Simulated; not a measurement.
With DFT-PBE with PAW potentials, Ga2Pt in the fluorite or antifluorite type structure (Fm-3m) relaxes to a = 6.007 Å. Pt has 8 nearest neighbours from 2.60 Å (cubic). Against the elements it lies at -0.58 eV/atom, with no fitted shifts.

Electronic character: metallic (no gap).

The workflow started from a Materials Project entry (that database holds measured and hypothetical structures alike); the Crystallography Open Database files this formula in space group No. 225, but the cells were not matched. Its standing as an ambient phase is unchecked. Symmetry was held in the PBE relaxation; whether a distortion lowers the energy is not shown. The run is not spin-polarised. The references are the lowest solids computed at this level, not always the standard phases. Spin–orbit coupling is left out wherever it is not named.

Potentials: the earlier of the program's two PAW sets.
